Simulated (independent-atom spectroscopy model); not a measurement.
## Electron backscattering and penetration of LiCo₃NiO₈

Material: LiCo₃NiO₈, density 4.365 g/cm³ (from a DFT-relaxed cell). Monte Carlo simulation with 6000 electron tracks, free-atom Dirac elastic cross sections and the Joy-Luo stopping power; no straggling, secondaries or channelling.

Input settings:

```yaml
task: "sem"
elements: ["Li", "Co", "Ni", "O"]
counts: [1, 3, 1, 8]
density: 4.365   # g/cm^3
beam_energy: [20, 30, 50]   # keV
tilt: 70   # deg
```

Beam tilt 70° from the normal.

```csv
beam (keV),backscatter coefficient,mean exit energy / beam energy,depth holding 99 % of tracks (nm),median deposition depth (nm),radius holding 90 % of exits (nm)
20,0.53,0.79,1700,440,1200
30,0.53,0.80,3500,870,2400
50,0.53,0.80,8300,2200,5700
```

Run: 1.9 s of CPU time on 1 thread of Intel(R) Xeon(R) Processor @ 2.60GHz (shared host), peak memory 0.87 GiB.
